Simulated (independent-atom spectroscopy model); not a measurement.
Sr₂ZnWO₆: calculated X-ray and electron spectroscopy data

Density 6.866 g/cm³ (from a cell in the Crystallography Open Database); formula mass 521 g/mol; mass fractions Sr 33.7 %, Zn 12.6 %, W 35.3 %, O 18.4 %.

**Electron-excited X-ray lines.** Line intensities are computed for a thin foil, without absorption or detector efficiency. Only a fixed set of main lines is modelled (Kα, Kβ; from Sc Lℓ, Lη, Lα, Lβ1-4,6,15, Lγ1-3; from Gd Mα and Mβ, which are rough), and Siegbahn partners within 80 eV are merged at their weighted mean. Lines under 0.5 % are left out.

Conditions: 300 keV beam, spectrum up to 20 keV.

```
energy (keV)  assignment  relative intensity
       0.525     O Kα1,2               100.0
       0.884       Zn Lℓ                 1.8
       0.907       Zn Lη                0.64
       1.012    Zn Lα1,2                32.1
       1.035      Zn Lβ1                12.5
       1.107    Zn Lβ3,4                 1.7
       1.582       Sr Lℓ                 2.8
       1.649       Sr Lη                 1.0
       1.773     W Mα1,2                55.0
       1.806    Sr Lα1,2                69.2
       1.834        W Mβ                17.4
       1.872      Sr Lβ1                29.7
       1.943    Sr Lβ3,4                 4.1
       2.196    Sr Lγ2,3                0.52
       7.387        W Lℓ                 1.6
       8.391     W Lα1,2                34.1
       8.631    Zn Kα1,2                32.0
       9.525       W Lβ4                 2.3
       9.572    Zn Kβ1,3                 4.4
       9.672       W Lβ1                15.4
       9.819       W Lβ3                 2.9
       9.960    W Lβ2,15                 6.0
      11.285       W Lγ1                 2.9
      11.646     W Lγ2,3                 1.3
      14.142    Sr Kα1,2                44.1
      15.832    Sr Kβ1,3                 7.0
      16.085      Sr Kβ2                0.90
```

**Photon attenuation.** Mixture-rule values, computed from tabulated elemental coefficients (Elam et al. 2002): photoabsorption, coherent and incoherent scattering.

| hν (keV) | μ/ρ (cm²/g) | half-value layer (mm) | photo (%) | coherent (%) | incoherent (%) |
| --- | --- | --- | --- | --- | --- |
| 5 | 367.5 | 0.00275 | 98.8 | 1.2 | 0.0 |
| 10 | 85.73 | 0.0118 | 97.0 | 2.9 | 0.1 |
| 27.3 | 21.71 | 0.0465 | 96.1 | 3.4 | 0.5 |
| 30 | 16.88 | 0.0598 | 95.5 | 3.8 | 0.7 |
| 50 | 4.291 | 0.235 | 90.3 | 6.9 | 2.8 |
| 59.6 | 2.697 | 0.374 | 87.3 | 8.2 | 4.5 |
| 80 | 3.394 | 0.297 | 92.4 | 4.0 | 3.6 |
| 100 | 1.940 | 0.520 | 89.1 | 4.8 | 6.1 |
| 122.1 | 1.186 | 0.851 | 84.8 | 5.5 | 9.7 |
| 238 | 0.2789 | 3.62 | 57.9 | 7.0 | 35.2 |

**X-ray fluorescence.** Calculated with the Sherman equation for a thick sample under monochromatic light: primary fluorescence only, ideal detector. Only a fixed set of main lines is modelled (Kα, Kβ; from Sc Lℓ, Lη, Lα, Lβ1-4,6,15, Lγ1-3; from Gd Mα and Mβ, which are rough), and Siegbahn partners within 80 eV are merged at their weighted mean. Lines under 1 keV or 0.3 % are left out.

Conditions: 15 keV photons, incidence 90°, take-off 30° from the surface.

| energy (keV) | assignment | relative intensity | depth (μm) |
| --- | --- | --- | --- |
| 1.773 | W Mα1,2 | 1.6 | 0.55 |
| 1.834 | W Mβ | 0.49 | 0.49 |
| 7.387 | W Lℓ | 3.6 | 4.4 |
| 8.391 | W Lα1,2 | 100.0 | 5.6 |
| 8.631 | Zn Kα1,2 | 89.3 | 6.0 |
| 8.724 | W Lη | 1.9 | 6.1 |
| 9.525 | W Lβ4 | 9.3 | 7.1 |
| 9.572 | Zn Kβ1,3 | 14.8 | 7.2 |
| 9.612 | W Lβ6 | 1.4 | 7.3 |
| 9.672 | W Lβ1 | 67.5 | 5.8 |
| 9.819 | W Lβ3 | 9.6 | 5.9 |
| 9.960 | W Lβ2,15 | 19.0 | 6.1 |
| 11.285 | W Lγ1 | 11.9 | 5.4 |
| 11.646 | W Lγ2,3 | 3.7 | 4.9 |

The depth is the 1/e sampling depth of each line in this geometry.

**Photoelectron survey.** Peak areas are calculated for a homogeneous solid (computed cross sections, dipole angular factors, TPP-2M paths, tabulated binding energies of the elements, no chemical shifts). The TPP-2M gap parameter is set to 0, which shortens the paths if the solid is an insulator. At this photon energy non-dipole terms are ignored and TPP-2M is extrapolated. Listed are full shells bound by more than 14 eV, with kinetic energy above 150 eV and area above 1 % of the strongest (a doublet is listed only if both partners pass the cuts on binding and kinetic energy, and then whole if its stronger partner passes 1 %); Auger lines and the 2s levels of N, O and F are left out, and shallow levels are bands in real solids.

Conditions: photon energy 2984.3 eV, 60° between source and analyser.

| binding energy (eV) | assignment | relative intensity |
| --- | --- | --- |
| 20.1 | Sr 4p3/2 | 3.1 |
| 21.6 | Sr 4p1/2 | 1.7 |
| 31.4 | W 4f7/2 | 7.3 |
| 33.6 | W 4f5/2 | 5.8 |
| 36.8 | W 5p3/2 | 3.7 |
| 38.9 | Sr 4s | 2.5 |
| 45.3 | W 5p1/2 | 1.9 |
| 75.6 | W 5s | 1.9 |
| 88.6 | Zn 3p3/2 | 4.6 |
| 91.4 | Zn 3p1/2 | 2.4 |
| 134.2 | Sr 3d5/2 | 8.1 |
| 136.0 | Sr 3d3/2 | 5.6 |
| 139.8 | Zn 3s | 4.1 |
| 243.5 | W 4d5/2 | 29.8 |
| 255.9 | W 4d3/2 | 21.4 |
| 270.0 | Sr 3p3/2 | 25.3 |
| 280.3 | Sr 3p1/2 | 13.4 |
| 358.7 | Sr 3s | 15.2 |
| 423.6 | W 4p3/2 | 22.4 |
| 490.4 | W 4p1/2 | 10.7 |
| 532.0 | O 1s | 33.2 |
| 594.1 | W 4s | 8.5 |
| 1021.8 | Zn 2p3/2 | 30.1 |
| 1044.9 | Zn 2p1/2 | 15.8 |
| 1196.2 | Zn 2s | 18.4 |
| 1809.0 | W 3d5/2 | 100.0 |
| 1872.0 | W 3d3/2 | 68.2 |
| 1940.0 | Sr 2p3/2 | 99.6 |
| 2007.0 | Sr 2p1/2 | 50.3 |
| 2216.0 | Sr 2s | 30.7 |
| 2281.0 | W 3p3/2 | 33.4 |
| 2575.0 | W 3p1/2 | 9.8 |
| 2820.0 | W 3s | 4.2 |
